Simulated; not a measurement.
Input:

Input:
```yaml
crystal:
  lattice:
    - [5.1855318644, 2.9938682178, 3.9747795741]
    - [-5.1855318644, 2.9938682178, 3.9747795741]
    - [0.0, -5.9877364356, 3.9747795741]
  atoms:
    - { symbol: Te, position: [0.2850304377, 0.2850304377, 0.2850304377] }
    - { symbol: Te, position: [0.7149695623, 0.7149695623, 0.7149695623] }
    - { symbol: Te, position: [0.8845325119, 0.6174381643, 0.2370813294] }
    - { symbol: Te, position: [0.1154674881, 0.3825618357, 0.7629186706] }
    - { symbol: Te, position: [0.2370813294, 0.8845325119, 0.6174381643] }
    - { symbol: Te, position: [0.7629186706, 0.1154674881, 0.3825618357] }
    - { symbol: Te, position: [0.6174381643, 0.2370813294, 0.8845325119] }
    - { symbol: Te, position: [0.3825618357, 0.7629186706, 0.1154674881] }
    - { symbol: Mo, position: [0.9532561369, 0.249980798, 0.0818337883] }
    - { symbol: Mo, position: [0.0467438631, 0.750019202, 0.9181662117] }
    - { symbol: Mo, position: [0.0818337883, 0.9532561369, 0.249980798] }
    - { symbol: Mo, position: [0.9181662117, 0.0467438631, 0.750019202] }
    - { symbol: Mo, position: [0.249980798, 0.0818337883, 0.9532561369] }
    - { symbol: Mo, position: [0.750019202, 0.9181662117, 0.0467438631] }
kpoints:
  mp_grid: { grid: [6, 6, 6] }
  band_path:
    path:
      - [[0.0, 0.0, 0.0], [0.5, 0.0, 0.0], [0.5, -0.5, 0.5], [0.4604380501, -0.5395619499, 0.4604380501]]  # Γ-L-T-P_0
      - [[0.4604380501, 0.4604380501, 0.4604380501], [0.0, 0.0, 0.0], [0.5, -0.5, 0.0]]  # P_2-Γ-F
    npoints: 12
hamiltonian:
  xc: r2scan
  pseudopotentials: { kind: paw }
scf:
  n_extra_bands: 28
  convergence: { dr2_threshold: 0.0000000001 }
  occupations: { method: gaussian, width: 0.05 }
checkpoint: { write: metal.run }
output:
  forces: true
  stress: true
  eigenvalues: true
  cutoff_correction: 700 eV
  dos:
    e_range: [-15.0, 12.0]
    de: 0.05
    nscf_kmesh: { grid: [9, 9, 9] }
    projected: { site_lists: { cell: [Mo, Te] } }
```

Output (shortened):

```
Pseudopotential: Te, paw, valence charge 16
Pseudopotential: Mo, paw, valence charge 14
Functional definition: r2SCAN
Crystal: 14 atoms, lattice volume = 370.246 Å³
Basis set: ecut = 500 eV, 9363 PW (Γ), exchange–correlation on 216×216×216 points (64 copies of the dense FFT grid, shifted against one another)
Bands: 134, of which v1, the nominal top of the filled ones, is band 106 counted from 1 (105 counted from 0)
Symmetry: 6 space group operations
Space group: R-3 (ITA 148), of the structure as read, at distance tolerance 7.2e-5 Å
k-points: 40 of 216
SCF iter   1: F=—  HF=-85768.287444 eV  |F-HF|=—  |Δ(HF+E_count)|=         —  Δρ=8.45e-3  dr2=3.19e-1  dr2_τ=1.54e-1  ethr=1.77e-3  ⟨swp⟩=6.0  Hψ=19732  notcnv=0  defer=105
preconditioner: auto → LDOS
SCF iter   2: F=—  HF=-85768.491782 eV  |F-HF|=—  |Δ(HF+E_count)|=   2.04e-1  Δρ=7.70e-3  dr2=5.73e-1  dr2_τ=5.02e-2  ethr=1.51e-4  ⟨swp⟩=3.0  Hψ=10827  notcnv=0  defer=890
SCF iter   3: F=—  HF=-85768.405744 eV  |F-HF|=—  |Δ(HF+E_count)|=   8.60e-2  Δρ=1.49e-3  dr2=3.32e-2  dr2_τ=1.13e-3  ethr=1.51e-4  ⟨swp⟩=2.3  Hψ=6078  notcnv=0  defer=890
SCF iter   4: F=—  HF=-85768.402336 eV  |F-HF|=—  |Δ(HF+E_count)|=   3.41e-3  Δρ=5.76e-4  dr2=3.22e-3  dr2_τ=9.36e-5  ethr=1.56e-5  ⟨swp⟩=2.0  Hψ=6123  notcnv=0  defer=890
SCF iter   5: F=—  HF=-85768.401570 eV  |F-HF|=—  |Δ(HF+E_count)|=   7.66e-4  Δρ=1.36e-4  dr2=8.71e-5  dr2_τ=1.13e-5  ethr=1.52e-6  ⟨swp⟩=2.0  Hψ=6664  notcnv=0  defer=890
SCF iter   6: F=—  HF=-85768.401568 eV  |F-HF|=—  |Δ(HF+E_count)|=   2.42e-6  Δρ=3.44e-5  dr2=3.77e-6  dr2_τ=3.37e-7  ethr=4.11e-8  ⟨swp⟩=2.0  Hψ=7283  notcnv=0  defer=890
SCF iter   7: F=—  HF=-85768.401997 eV  |F-HF|=—  |Δ(HF+E_count)|=   4.29e-4  Δρ=1.33e-5  dr2=7.63e-7  dr2_τ=5.04e-8  ethr=1.78e-9  ⟨swp⟩=2.0  Hψ=9363  notcnv=0  defer=890
SCF iter   8: F=—  HF=-85768.401997 eV  |F-HF|=—  |Δ(HF+E_count)|=   1.46e-7  Δρ=3.41e-6  dr2=2.49e-8  dr2_τ=3.08e-9  ethr=3.60e-10  ⟨swp⟩=2.0  Hψ=7276  notcnv=0  defer=890
SCF iter  11: F=-85768.401997 eV  HF=-85768.401997 eV  |F-HF|=0.00e0  |Δ(HF+E_count)|=  1.75e-10  Δρ=9.75e-8  dr2=2.25e-11  dr2_τ=1.86e-12  ethr=1.00e-12  ⟨swp⟩=11.4  Hψ=26000  notcnv=0
SCF 1 converged in 11 iterations: F = -85768.401997 eV  dr2 = 2.25e-11
NSCF: frozen V_eff on 62 k-points
NSCF: frozen V_eff on 125 k-points
SCF converged after 11 iterations
Free energy (F): -85768.401997 eV
Harris-Foulkes:  -85768.401997 eV  (|F-HF|=0.00e0)
Internal energy: -85768.398486 eV  (E = F + TS)
E sigma→0 (E₀):  -85768.400241 eV
Entropy (-TS):   -0.003511 eV (-0.251 meV/atom)
Estimated correction to a cutoff of 700 eV: -0.019208 eV
Fermi energy:    11.020349 eV
--- Per-component energies (eV) ---
  E_band       = -3043.836197
  E_kinetic    = 4091.777215
  E_local      = -21168.106181  (includes V_loc(G=0)·N_el)
  E_nonlocal   = -1619.569807
  E_hartree    = 10967.348282
  E_xc         = -1992.756737
  E_vxc        = -2430.393839  (∫ρ·V_xc dr)
  E_paw        = -56801.322706  (= ΣΔE_a)
  E_vpaw       = -4008.223410  (= ΣTr[D̂ρ^β])
  E_aug_tail   = -0.000298  (compensation charges beyond the density's cutoff)
  E_vtau       = 155.983482  (kinetic-family band-sum trace: ∫τ·v_τ [+ j·A + Jᵃ·Aᵃ] dr)
  E_ewald      = -19246.719875
  E_core_change = 0.951622  (= ΣΔE_core)
  E_smearing   = -0.003511  (= −TS)
  E_closure    = 0.000000  (closes the sum)
  Σ components = -85768.401997   (vs F -85768.401997, Δ=0.00e0)
  [band-id]    e_kinetic+e_local+e_nonlocal+2·e_hartree+e_vxc+e_vpaw+e_augmentation_tail+e_vtau = -3043.836274   (vs E_band -3043.836197, Δ=-7.72e-5)
--- Forces (eV/Å), atoms counted from 1 ---
  atom   1  Te     0.00000000     0.00000000     0.00085755
  atom   2  Te     0.00000000     0.00000000    -0.00085755
  atom   3  Te    -0.00070097    -0.00002247    -0.00050867
  atom   4  Te     0.00070097     0.00002247     0.00050867
  atom   5  Te     0.00036994    -0.00059582    -0.00050867
  atom   6  Te    -0.00036994     0.00059582     0.00050867
  atom   7  Te     0.00033103     0.00061829    -0.00050867
  atom   8  Te    -0.00033103    -0.00061829     0.00050867
  atom   9  Mo     0.00041084     0.00002789     0.00030721
  atom  10  Mo    -0.00041084    -0.00002789    -0.00030721
  atom  11  Mo    -0.00022957     0.00034185     0.00030721
  atom  12  Mo     0.00022957    -0.00034185    -0.00030721
  atom  13  Mo    -0.00018126    -0.00036974     0.00030721
  atom  14  Mo     0.00018126     0.00036974    -0.00030721
  max |Σ_I F_I| component: 4.01e-18 eV/Å
--- Stress (GPa, compression-positive) ---
        0.000315       0.000000       0.000000
        0.000000       0.000315       0.000000
        0.000000       0.000000      -0.002386
  P = ⅓ Tr σ = -0.0006 GPa (-0.006 kbar)
--- Band table (eV; the first three rows and the last of 40) ---
  k-point 0: bands = ["-51.5726", "-51.4522", "-51.4238", "-51.4238", "-51.3650", "-51.3650", "-26.3827", "-26.3826", "-26.3826", "-26.3768", "-26.3766", "-26.3766", "-26.3668", "-26.3657", "-26.3637", "-26.3637", "-26.3624", "-26.3624", "-26.3622", …
  k-point 1: bands = ["-51.5726", "-51.4523", "-51.4239", "-51.4238", "-51.3650", "-51.3649", "-26.3837", "-26.3830", "-26.3821", "-26.3769", "-26.3764", "-26.3756", "-26.3673", "-26.3659", "-26.3642", "-26.3639", "-26.3628", "-26.3622", "-26.3608", …
  k-point 2: bands = ["-51.5725", "-51.4524", "-51.4241", "-51.4238", "-51.3650", "-51.3648", "-26.3847", "-26.3838", "-26.3820", "-26.3765", "-26.3759", "-26.3746", "-26.3685", "-26.3664", "-26.3643", "-26.3637", "-26.3634", "-26.3619", "-26.3592", …
  k-point 39: bands = ["-51.5720", "-51.4528", "-51.4244", "-51.4244", "-51.3645", "-51.3645", "-26.3883", "-26.3818", "-26.3818", "-26.3769", "-26.3739", "-26.3739", "-26.3699", "-26.3699", "-26.3649", "-26.3632", "-26.3632", "-26.3626", "-26.3548", …
```

Cost: around 16 core-minutes (rough) on shared cores.

The first step of the workflow began from a Materials Project structure, measured or hypothetical; the Crystallography Open Database files this formula in space group No. 148, but the cells were not matched. Whether it is the stable phase at ambient conditions was not checked. The cell was relaxed with r²SCAN under the symmetry of its start; whether a distortion lowers the energy is not shown. No spin polarisation was allowed. Spin–orbit coupling is left out wherever it is not named.

Potentials: the later of the program's two PAW sets.

The program is a plane-wave DFT code.
